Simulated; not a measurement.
MoW2: balancing the decomposition

Level of theory: DFT PBE, scalar-relativistic, plane waves, PAW. All cells share a 420 eV cutoff and Γ-centred k meshes spaced at most about 0.3 Å⁻¹ (about 0.25 or finer for metals, 2π included). No spin polarisation.

Energies over the elements count from the elements' standard structures at the same level, with no fitted energy shifts.

All energies are static (0 K, no zero-point motion). Spin–orbit coupling, which can matter for W, is left out.

A trial structure of MoW2 (reached from: Mo and W ordered on fcc sites; relaxed: space group Immm (No. 71), a = 2.672 Å, b = 4.594 Å, c = 8.007 Å) has a formation energy of 0.369 eV/atom. At its composition the lowest mixture among the elements and 1 reference phase computed alike (others may be missing) consists of these:

| phase | source | ΔE_f (eV/atom) |
| --- | --- | --- |
| W (solid) | element | 0.000 |
| MoW (Cmmm) | Materials Project | -0.002 |

Question: Write the balanced decomposition and find its energy per atom, per formula unit and per mole of formula units.

Answer: Balancing Mo and W gives MoW2 → W + MoW. The left side holds 3 atoms, and the products take 1/3 (W) and 2/3 (MoW) of them. The mixture therefore lies at 1/3 × (0.000) + 2/3 × (-0.002) = -0.001 eV/atom. The reaction energy is -0.001 − (0.369) = -0.370 eV/atom. Times 3 atoms that is -1.110 eV per MoW2, and times 96.485 it is -107 kJ per mole of MoW2. Decomposition is downhill, so the trial structure is unstable against this mixture.
